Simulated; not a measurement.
This cell of hypothetical BiWN₃ (space group R3c at equilibrium) has its atoms displaced, which breaks the glide plane and leaves R3:

```
BiWN3
1.0
    2.84166     1.64063     4.78600
   -2.84166     1.64063     4.78600
    0.00000    -3.28127     4.78600
W Bi N
2 2 6
Direct
  0.72816   0.72816   0.72816
  0.24905   0.24905   0.24905
  0.51103   0.51103   0.51103
  0.00349   0.00349   0.00349
  0.41700   0.52202   0.96126
  0.96126   0.41700   0.52202
  0.52202   0.96126   0.41700
  0.03288   0.88718   0.45389
  0.45389   0.03288   0.88718
  0.88718   0.45389   0.03288
```

The numbers are results of PBE (plane waves to 420 eV, PAW, scalar-relativistic), not measurements. k mesh 7×7×7 (Γ-centred), Fermi-Dirac smearing 0.05 eV. Compression counts positive. BiWN3 is run without spin polarisation. BiWN3 was placed on the given prototype; in this space group it isn't among the measured cells at hand, so it is a hypothetical phase, unless it forms under other conditions. BiWN3 was relaxed with its symmetry unable to fall. Spin-orbit coupling is left out, though Bi and W are heavy.

Question: What forces act on the atoms (eV/Å, Cartesian)?

Answer: 
| atom | Fx | Fy | Fz |
|---|---|---|---|
| W1 | 0.000 | 0.000 | 4.416 |
| W2 | 0.000 | 0.000 | -3.897 |
| Bi3 | 0.000 | 0.000 | -1.916 |
| Bi4 | 0.000 | 0.000 | 1.558 |
| N5 | -0.215 | -0.047 | -0.194 |
| N6 | 0.148 | -0.163 | -0.194 |
| N7 | 0.067 | 0.210 | -0.194 |
| N8 | -0.032 | 0.034 | 0.141 |
| N9 | -0.013 | -0.045 | 0.141 |
| N10 | 0.045 | 0.011 | 0.141 |

Question: What is the stress tensor (GPa)?

Answer: 
```
   2.63     0.00     0.00
   0.00     2.63     0.00
   0.00     0.00     2.64
```
The pressure, a third of the trace, is 2.63 GPa.

(A displaced cell: forces are minus the slopes of the energy, force constants its curvatures, and phonons follow from these.)
